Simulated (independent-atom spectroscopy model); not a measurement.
## Microprobe k-ratios of SmBi₂BrO₄

Material: SmBi₂BrO₄, density 8.422 g/cm³ (from a cell in the Crystallography Open Database). Simulated microprobe data: single-scattering Monte Carlo (8000 tracks, Dirac elastic cross sections, Joy-Luo stopping), k-ratios against notional pure-element standards, absorption on the way out, no fluorescence or Coster-Kronig feeding. H to Be give no line. Absorption of lines under 1 keV comes from tables that are poor there, so their k-ratios are uncertain by tens of per cent; lines near an edge of the matrix are ill-defined too.

Beam 20 keV at normal incidence, take-off angle 52.5°.

| line | mass share (%) | k-ratio | k / mass fraction | escaping fraction | mean depth (nm) |
| --- | --- | --- | --- | --- | --- |
| Sm Lα | 21.1 | 0.197 | 0.93 | 0.88 | 290 |
| Bi Mα | 58.7 | 0.496 | 0.85 | 0.68 | 340 |
| Br Lα | 11.2 | 0.0721 | 0.64 | 0.42 | 350 |
| O Kα | 9.0 | 0.0330 | 0.37 | 0.16 | 370 |

Run: 0.89 s of CPU time on 1 thread of Intel(R) Xeon(R) Processor @ 2.60GHz (shared host), peak memory 0.87 GiB. The time includes the standards where they had not yet been cached.
